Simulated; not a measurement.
Cs:
```
CELL_PARAMETERS angstrom
     -2.80273     2.80273     3.95369
      2.80273    -2.80273     3.95369
      2.80273     2.80273    -3.95369
ATOMIC_POSITIONS crystal
  Cs 0.00000 0.00000 0.00000
```

Relaxed with r²SCAN. Special points in fractions of this cell's reciprocal vectors: Γ (0.000, 0.000, 0.000); X (0.000, 0.000, 0.500); P (0.250, 0.250, 0.250); N (0.000, 0.500, 0.000); M (0.500, 0.500, -0.500); S (0.376, 0.624, -0.376); S0 (-0.376, 0.376, 0.376); R (-0.251, 0.251, 0.500); G (0.500, 0.500, -0.251).

### Question
List the band energies nearest the Fermi level at these points for the unnamed program at the r²SCAN level (PAW).

### Answer
In eV from the Fermi level; about four levels below and three above (degenerate sets whole), none deeper than 8.9 eV; points with the same levels are listed once.

```tsv
k	below	above
Γ	-1.70	2.72 2.72 2.72
X	–	0.35 1.20 1.34
P	–	0.79 1.24 1.24
N	–	0.09 0.62 2.55
M	–	0.35 1.20 1.35
S	–	0.68 1.03 1.31
R	–	0.78 1.24 1.25
```

Space group I4/mmm (nearly fcc (Cu type)). The workflow started from a Materials Project entry (that database holds measured and hypothetical structures alike); the Crystallography Open Database files this formula in space group No. 225, but the cells were not matched. It is not the phase usual at ambient conditions (space group No. 229). The cell lies within 0.08 Å of space group Fm-3m (fcc (Cu type)), so the lower symmetry may be a remainder of the relaxation. The r²SCAN relaxation kept the symmetry of its start; whether a distortion lowers the energy is not shown. Scalar-relativistic: spin–orbit coupling is off unless named, which matters more the heavier the elements.

Potentials: the later of the program's two PAW sets.
